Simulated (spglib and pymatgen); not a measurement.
The cell below is in an arbitrary setting: basis, origin, orientation and order of atoms are not standard.

```xyz
8
Lattice="1.6596 1.8039 -0.1528 5.8758 -3.9774 16.8614 8.0595 -4.4027 15.8212" Properties=species:S:1:pos:R:3 pbc="T T T"
C      5.1114    -2.0917    11.3225
C      3.8282     0.2072     4.7892
C     10.6103    -6.0361    24.4798
C      6.3924    -1.6321    10.9247
C      3.8316    -1.1737     8.2604
C      9.3270    -3.7371    17.9464
C      8.0460    -4.1967    18.3442
C     10.6068    -4.6551    21.0085
```

**Question.** Determine the space group and list the independent atoms.

**Answer.** Trigonal, point group -3m, Pearson symbol hR8; the primitive cell holds 8 atoms. Sites, in one of the equivalent choices of origin:

Space group R-3m, hexagonal axes (No. 166); a = b = 2.4559 Å, c = 54.7152 Å, α = β = 90.00°, γ = 120.00°

```json
[
 {"atom": "C", "site": "6c", "symmetry": "3m", "x": "0.0000", "y": "0.0000", "z": "0.0316"},
 {"atom": "C", "site": "6c", "symmetry": "3m", "x": "0.0000", "y": "0.0000", "z": "0.0945"},
 {"atom": "C", "site": "6c", "symmetry": "3m", "x": "0.0000", "y": "0.0000", "z": "0.2388"},
 {"atom": "C", "site": "6c", "symmetry": "3m", "x": "0.0000", "y": "0.0000", "z": "0.3649"}
]
```

Coordinates from mp-569416 of the Materials Project (computed, not measured). Analysis: spglib and pymatgen, 0.01 Å.
